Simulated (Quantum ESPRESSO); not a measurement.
```xyz
6
Lattice="4.7483 0.0000 0.0000 0.0000 4.7483 0.0000 0.0000 0.0000 8.0584" Properties=species:S:1:pos:R:3 pbc="T T T"
Ba     0.0000     2.3742     6.2856
Ba     2.3742     0.0000     1.7728
Br     2.3742     0.0000     5.1459
Br     0.0000     2.3742     2.9125
Cl     2.3742     2.3742     0.0000
F      0.0000     0.0000     0.0000
```
The cell was made here from a computed Materials Project entry: one of 2 F replaced by Cl, cell and atoms relaxed (PBE without dispersion, pw.x of a modified build of Quantum ESPRESSO, symmetry kept). The parent is BaBrF in P4/nmm; whether this form has been observed was not checked. The swapped cell is a model, not a known phase. Stability against distortions was not tested.

A lattice sum over point charges, one formal value an element (Ba +2, Br -1, F -1, Cl -1), with no Sternheimer factor, costs far less than a self-consistent run. Taken along the main axis of each site's self-consistent tensor, it gives:

```json
[
 {"site": "Ba (atoms 1, 2)", "V along that axis, point charges (a.u.)": "0.001"},
 {"site": "Br (atoms 3, 4)", "V along that axis, point charges (a.u.)": "-0.003"},
 {"site": "Cl (atom 5)", "V along that axis, point charges (a.u.)": "0.009"},
 {"site": "F (atom 6)", "V along that axis, point charges (a.u.)": "0.009"}
]
```

Task: How do the values of the PAW reconstruction of the field gradient on a scalar-relativistic PBE ground state (Quantum ESPRESSO, JTH datasets) compare?

Result: 
```
site  Vzz, PAW (a.u.)  PAW over point charges
----  ---------------  ----------------------
Ba              0.459                       –
Br             -0.388                     120
Cl              0.186                      20
F               0.120                      13
```
  Cores are frozen. Against all-electron runs on small test molecules, this scheme's |Vzz| missed by −5 % on Br, −3 to −9 % on Cl, −6 to +4 % (−29 % in KF) on F. Ba had no test against all-electron runs. Spin–orbit coupling is left out, a limit on Ba.
